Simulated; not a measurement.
Ba$_{2}$N (space group R-3m)

```yaml
crystal:
  lattice:
    - [2.01055, 1.16079, 7.59491]
    - [-2.01055, 1.16079, 7.59491]
    - [0.00000, -2.32158, 7.59491]
  atoms:
    - { symbol: Ba, position: [0.73212, 0.73212, 0.73212] }
    - { symbol: Ba, position: [0.26788, 0.26788, 0.26788] }
    - { symbol: N, position: [0.00000, 0.00000, 0.00000] }
```

The slice is a (0001) plane (indices of the conventional cell) through the point (0.732, 0.732, 0.732) (fractional), spanned by u = [1 0 -1] and v = [-1 2 -1] in vectors of this cell: u (4.02 Å) and v (6.96 Å, at 90° to u). It covers one period; positions are fractions (u, v).

Level of theory: PBE (plane waves to 420 eV, PAW, scalar-relativistic). k mesh 14×14×14. Near the nuclei the fields are pseudised (PAW); where an atom keeps semicore shells as valence, they peak there. Ba2N was relaxed with its symmetry unable to fall.

Task: Predict the map of the valence electron density on the slice.

Result: 
```
|77889999886633221122336688999988|
|99999999775533110011335577999999|
|99999988664422000000224466889999|
|88887766442211000000112244667788|
|66665544331100000000001133445566|
|44443322221100000000001122223344|
|33332222221111111111111122222233|
|33332222222233333333332222222233|
|33333333334455666666554433333333|
|33333333446677888888776644333333|
|33333344667799999999997766443333|
|22333355779999999999999977553333|
|22223355889999887788999988553322|
|22223366889999775577999988663322|
|11223366889999887788999988663322|
|00113355779999999999999977553311|
|00002244668899999999998866442200|
|00001122446677888888776644221100|
|00000011334455666666554433110000|
|00000011222233444444332222110000|
|11111111222222333333222222111111|
|33333322222222333333222222223333|
|66665544333333333333333333445566|
|88887766443333333333333344667788|
|99999977664433333333334466779999|
|99999999775533332233335577999999|
|77889999885533222222335588999988|
|55779999886633222222336688999977|
```
Scale: ten equal steps from -1.65 (start of '0') to 0.15 (end of '9'), in the order '0123456789'. Values: log₁₀ of the valence density in e/Å³. The map has 16 points along u (two characters each, u = 0 at the left) and 28 along v (v = 0 in the bottom row). The scale is logarithmic, as a density can span decades between atoms and voids.
